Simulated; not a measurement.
# Which starts lead to the lowest SnW6 cell?

Method: DFT PBE, scalar-relativistic, plane waves, PAW. The screen uses 420 eV, coarse Γ-centred meshes (up to 0.6 Å⁻¹ on the start cell), Gaussian smearing of 0.2 eV, tolerances of 0.08 eV/Å and 0.8 GPa and 16 steps at most, with the symmetry of each start kept. No spin polarisation. Energies are free energies per atom, good to about 0.1 eV/atom between metallic cells, end volumes are rough, and groups of ends are read at 0.1 Å.

The candidates are structure types from databases with the species swapped, cells proposed by chemical analogy and random cells on Wyckoff sites, with guessed sizes.

```
 #                     made from                            sites  V start (Å³/atom)
 1             NdB6 cell (Pm-3m)                      Sn 1a; W 6f               17.6
 2         random sites (P6/mmm)                      Sn 1b; W 6m               22.8
 3          random sites (Pm-3m)                  Sn 1b; W 3c, 3d               21.9
 4          random sites (Fm-3m)                     Sn 4a; W 24e               18.1
 5         random sites (P6/mmm)              Sn 1a; W 3g, 2d, 1b               22.0
 6           random sites (R-3m)              Sn 3b; W 9d, 6c, 3a               20.5
 7  proposed by analogy (P4/nmm)  Sn 2c; W 2c, 2c, 2c, 2c, 2c, 2c               18.0
 8          random sites (Pm-3m)                      Sn 1b; W 6f               20.0
 9            Zn6Mo cell (Fm-3m)                     Sn 4a; W 24d               19.8
10             SmB6 cell (Pm-3m)                      Sn 1b; W 6e               18.0
11         random sites (P6/mmm)                      Sn 1a; W 6j               21.6
12  proposed by analogy (I4/mcm)                 Sn 4a; W 8h, 16k               18.0
13     proposed by analogy (R-3)                     Sn 3a; W 18f               18.0
14              SF6 cell (Im-3m)                     Sn 2a; W 12e               19.2
15            LiC6 cell (P6/mmm)                      Sn 1a; W 6k               15.3
```

Task: Which candidates end lowest after the short relaxation, and how do the others rank?

Result: The lowest end has space group P4/nmm (No. 129) and 17.6 Å³/atom; only candidate 7 reaches it. The lowest start before relaxing, candidate 7, is that one.

```csv
#,E start (eV/atom),E end (eV/atom),end group,V end (Å³/atom),finished,same end as
7,0.18,0.00,P4/nmm,17.6,yes,-
13,0.28,0.18,R-3,16.8,yes,-
12,0.87,0.74,I4/mcm,17.7,yes,-
9,0.84,0.76,Fm-3m,18.2,yes,-
6,2.86,0.82,R-3m,18.0,stopped early,-
2,6.75,1.37,P6/mmm,18.3,stopped early,-
11,7.73,1.60,P6/mmm,21.5,yes,-
15,15.30,1.79,P6/mmm,19.5,stopped early,-
3,1.88,1.84,Pm-3m,20.5,yes,-
4,4.73,1.92,Fm-3m,26.9,yes,-
1,8.41,2.47,Pm-3m,33.6,yes,-
10,7.25,2.47,Pm-3m,33.6,yes,1
14,13.72,3.39,Im-3m,26.7,yes,-
5,8.20,4.23,P6/mmm,40.2,yes,-
8,20.62,4.27,Pm-3m,62.5,yes,-
```

Energies count from the lowest end; groups are read at 0.1 Å. Cells stopped early, at the step cap or the time limit, are upper bounds. Ends are matched loosely, so a merged end can be a slightly distorted copy, and ends listed apart can be strained forms of one structure.

Spin–orbit coupling, which can matter for W, is left out. The runs shown took about 20 CPU minutes on Arm Neoverse V1, a shared host. Some types were kept out of the candidates beforehand, so the set may lack a known form.
